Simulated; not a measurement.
NaCl (CsCl type, Pm-3m) under volume change, DFT-PBEsol with PAW potentials, scaled uniformly.

```
V (Å³/atom)  E − E(relaxed) (meV/atom)  P (GPa)  gap on the k-mesh (eV)
-----------  -------------------------  -------  ----------------------
18.637                             [?]      [?]                     [?]
19.251                             7.4     2.05                    4.22
19.865                             [?]      [?]                     [?]
20.480                             0.0     0.00                    4.00
21.094                             1.6    -0.79                    3.90
21.709                             5.9    -1.46                    3.81
22.323                            12.6    -2.02                    3.72
```

Complete the blanks.


- 18.637, E − E(relaxed) (meV/atom): 17.7
- 18.637, P (GPa): 3.37
- 18.637, gap on the k-mesh (eV): 4.35
- 19.865, E − E(relaxed) (meV/atom): 1.7
- 19.865, P (GPa): 0.93
- 19.865, gap on the k-mesh (eV): 4.10

What does a third-order Birch–Murnaghan fit give for V₀, B₀ and B′?

V₀ = 20.48 Å³/atom, B₀ = 28.6 GPa, B′ = 4.7.

How does the gap respond to pressure near equilibrium?

dE_g/d ln V ≈ -3.4 eV, so dE_g/dP = −(dE_g/d ln V)/B₀ ≈ 120 meV/GPa (for the gap sampled on this mesh).

This is a known high-pressure phase of the composition, computed here at zero pressure and temperature. The cell was relaxed with PBEsol under the symmetry of its start. At this level the phase is dynamically unstable (imaginary phonons).

Potentials: the earlier of the program's two PAW sets. The files were generated under PBE; for other functionals the program regenerates the frozen cores, and for LDA and PBEsol the local potential too.
